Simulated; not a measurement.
Level of theory: DFT, PBEsol, scalar-relativistic, no spin polarisation; plane waves to 420 eV with PAW datasets, Γ-centred 10×10×10 mesh, 0.05 eV Gaussian smearing. The datasets are the program's generated set soft_2.

The calculation on XPb3, where X is one element, gave:

```json
{"Space group": "I4/mmm (No. 139)", "Conventional cell": "a = 4.635 Å, b = 4.635 Å, c = 10.695 Å, α = 90.00°, β = 90.00°, γ = 90.00°", "Volume": "28.73 Å³/atom", "Band gap": "zero (metallic)", "Density of states at the Fermi level": "0.74 states/(eV·atom)", "f electrons (orthogonalised atomic orbitals)": "X 0.52", "Formation energy from the elements (0 K, uncorrected)": "-0.21 eV/atom"}
```

Sites: X on 2a, Pb on 2b, Pb on 4d.

Problem. Which element is X?
A. Pa
B. Th
C. Ac
D. Ra

Solution. B. X is Th, so the compound is ThPb3.

The start was a prototype's sites filled with these elements. The Crystallography Open Database lists the compound in space group Pm-3m, so this is a trial structure.

For elements this heavy, spin–orbit coupling would shift levels and gaps; it isn't included here.

The PBEsol single point behind this (4 atoms in its input) took 62 s on 4 threads (processor not recorded). Command: `dft run input.yaml --threads 4 --pin off --max-ram 4096MiB --backend cpu --events-out ev --progress --plain --runs-dir out`. The program was a development build.
